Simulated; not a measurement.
# How far is this Co2SiGe from the hull?

Computed with DFT PBE, scalar-relativistic, plane waves, PAW. Settings: cutoff 420 eV, Γ-centred meshes spaced at most about 0.3 Å⁻¹, and about 0.25 Å⁻¹ or finer for metals (2π included), Gaussian smearing. No spin polarisation.

Formation energies are uncorrected and refer to the elements' standard structures at the same level.

These are static total energies at zero pressure.

The competitors are the elements and 14 reference phases of this chemical system (from databases or known types, among them Co2Ge, Co2Si, Co3Ge2, Co3Si, Co4Ge, CoGe, CoGe2, CoGe3), relaxed at the same level; other known phases may be missing.

The candidate was reached from: random cell.

```
CELL_PARAMETERS angstrom
3.44806 0.00000 0.00000
-1.72403 2.98610 0.00000
0.00000 0.00000 5.08750
ATOMIC_POSITIONS crystal
Co 0.66667 0.33333 0.74160
Co 0.66667 0.33333 0.25840
Si 0.00000 0.00000 0.50000
Ge 0.33333 0.66667 0.00000
```

Question: Is it stable, and against what?

Answer: Not stable. Its formation energy is -0.250 eV/atom. The lowest competing mixture at this composition is this:

| phase | space group | source | share of atoms | ΔE_f (eV/atom) |
| --- | --- | --- | --- | --- |
| CoGe | C2/m (No. 12) | Materials Project | 0.5000 | -0.205 |
| CoSi | P2_13 (No. 198) | Materials Project | 0.5000 | -0.606 |

The mixture lies at -0.405 eV/atom, and the candidate lies 155 meV/atom above it. The candidate matches no cell in the subsets of the Crystallography Open Database and the Materials Project at hand. It is metastable at best. Shaken at random and relaxed again it fell by 98 meV/atom, so it probably isn't a firm minimum.
